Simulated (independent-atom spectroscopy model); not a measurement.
Li₂Co₃BiO₈: electron-excited X-ray lines

Material: Li₂Co₃BiO₈, density 5.931 g/cm³ (from a DFT-relaxed cell). Calculated thin-foil intensities (RBEB ionisation, xraylib yields and rates) for an ideal detector. Only a fixed set of main lines is modelled (Kα, Kβ; from Sc Lℓ, Lη, Lα, Lβ1-4,6,15, Lγ1-3; from Gd Mα and Mβ, which are rough), and Siegbahn partners within 80 eV are merged at their weighted mean. Lines under 0.5 % are left out.

Input settings:

```yaml
task: "edx"
elements: ["Li", "Co", "Bi", "O"]
counts: [2, 3, 1, 8]
density: 5.931   # g/cm^3
beam_energy: 80.0   # keV
range_end: 20   # keV
```

Conditions: 80 keV beam, spectrum up to 20 keV.

```tsv
energy (keV)	assignment	relative intensity
0.525	O Kα1,2	100.0
0.678	Co Lℓ	5.2
0.693	Co Lη	1.4
0.776	Co Lα1,2	59.7
0.791	Co Lβ1	17.1
0.866	Co Lβ3,4	3.3
2.422	Bi Mα1,2	36.8
2.525	Bi Mβ	18.7
6.925	Co Kα1,2	59.8
7.649	Co Kβ1,3	8.1
9.419	Bi Lℓ	0.92
10.731	Bi Lα2	1.8
10.839	Bi Lα1	15.4
12.691	Bi Lβ4	0.73
12.976	Bi Lβ2,15	3.3
13.024	Bi Lβ1	5.7
13.211	Bi Lβ3	0.78
15.248	Bi Lγ1	1.2
```

**Question.** How do the shares of the listed intensity compare with the atomic fractions?

**Answer.** Co: 45.5 % of the intensity, 21.4 % of the atoms; O: 29.4 % of the intensity, 57.1 % of the atoms; Bi: 25.1 % of the intensity, 7.1 % of the atoms. Ionisation cross sections and fluorescence yields differ from line to line. No peak is listed for Li (not excited, outside the range or under the cut).
